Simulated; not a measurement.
## How far is this InBiO from the hull?

Theory: DFT PBE, scalar-relativistic, plane waves, PAW. Settings: cutoff 420 eV, Γ-centred meshes spaced at most about 0.3 Å⁻¹, and about 0.25 Å⁻¹ or finer for metals (2π included), Gaussian smearing. No spin polarisation.

The zero of energy is the elements' standard structures at the same level (O₂ as a molecule); no fitted shifts are applied.

These are static total energies at zero pressure. Spin–orbit coupling, which can matter for Bi, is left out.

The competitors are the elements and 17 reference phases of this chemical system (from databases or known types, among them Bi13O20, Bi2O3, Bi2O5, Bi3O2, Bi4O7, BiO2, In2Bi, In2O), relaxed at the same level; other known phases may be missing.

The candidate was reached from: GdSF type (P4/nmm).

```cif
data_structure
_symmetry_space_group_name_H-M 'P4/nmm:1'
_symmetry_Int_Tables_number 129
_cell_length_a 4.1822
_cell_length_b 4.1822
_cell_length_c 8.8541
_cell_angle_alpha 90.000
_cell_angle_beta 90.000
_cell_angle_gamma 90.000
_cell_volume 154.87
loop_
_atom_site_label
_atom_site_type_symbol
_atom_site_symmetry_multiplicity
_atom_site_Wyckoff_symbol
_atom_site_fract_x
_atom_site_fract_y
_atom_site_fract_z
_atom_site_occupancy
In1 In 2 c 0.50000 0.00000 0.10042 1
Bi1 Bi 2 c 0.50000 0.00000 0.44024 1
O1 O 2 a 0.00000 0.00000 0.00000 1
```

Q: Into what would it decompose?

A: Its formation energy is -0.749 eV/atom. The lowest competing mixture at this composition is this:

```json
{"phase": "Bi", "space group": "-", "source": "element", "share of atoms": "0.2222", "ΔE_f (eV/atom)": "-0.0015"}
{"phase": "InBi", "space group": "P4/nmm (No. 129)", "source": "Materials Project", "share of atoms": "0.2222", "ΔE_f (eV/atom)": "-0.006"}
{"phase": "In2O3", "space group": "Ia-3 (No. 206)", "source": "Materials Project", "share of atoms": "0.5556", "ΔE_f (eV/atom)": "-1.556"}
```

The lowest database cell of Bi (-0.0015) lies slightly below the reference, hence the non-zero entry.

The mixture lies at -0.866 eV/atom, and the candidate lies 117 meV/atom above it (118 meV/atom from unrounded values). The candidate matches no cell in the subsets of the Crystallography Open Database and the Materials Project at hand. It is metastable at best. Checks: phonons real on a 2×2×1 q mesh, imaginary between its points (to 22i cm⁻¹, which can come from the interpolation).
